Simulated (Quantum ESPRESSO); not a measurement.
## RbCaBr3 (changed cell): field gradients at the nuclei

```yaml
crystal:
  lattice:
    - [5.70801, 0.00000, 0.00000]
    - [0.00000, 5.70801, 0.00000]
    - [0.00000, 0.00000, 5.79406]
  atoms:
    - { symbol: Rb, position: [0.50000, 0.50000, 0.50000] }
    - { symbol: Ca, position: [0.00000, 0.00000, 0.00000] }
    - { symbol: Br, position: [0.50000, 0.00000, 0.00000] }
    - { symbol: Br, position: [0.00000, 0.50000, 0.00000] }
    - { symbol: Br, position: [0.00000, 0.00000, 0.50000] }
```
The cell was made here from a computed Materials Project entry: strained by +1 % along the cube axis and by -0.5 % across it, atoms relaxed (PBE without dispersion, pw.x of a modified build of Quantum ESPRESSO, symmetry kept). The parent is RbCaBr3 in Pm-3m; whether this form has been observed was not checked. Stability against distortions was not tested.

Principal values are ordered |Vxx| ≤ |Vyy| ≤ |Vzz|, η = (Vxx − Vyy)/Vzz, and C_Q = eQVzz/h is given by its size. Cores are frozen. Against all-electron runs on small test molecules, this scheme's |Vzz| missed by −5 % on Br. Ca had no test against all-electron runs.

Quadrupole moments taken as inputs (sizes, barn, from the tables of PySCF and pymatgen): ⁸⁵Rb 0.276, ⁴³Ca 0.0408, ⁷⁹Br 0.313.

### Question
What do the calculations give at each independent site (field gradients by a PBE PAW density (pw.x of Quantum ESPRESSO, JTH datasets) with the all-electron reconstruction of Petrilli and co-workers, 20 Ha, k-mesh 4×4×4 through Γ)?

### Answer
```tsv
site	site symmetry	Vzz (10²¹ V/m²)	η_Q	∣C_Q∣ (MHz)
Rb (atom 1)	4/mmm	under 0.2	–	under 1.3 (⁸⁵Rb)
Ca (atom 2)	4/mmm	0.45	0.00	0.45 (⁴³Ca)
Br1 (atoms 3, 4)	mmm	8.96	0.06	67.8 (⁷⁹Br)
Br2 (atom 5)	4/mmm	9.37	0.00	70.9 (⁷⁹Br)
```
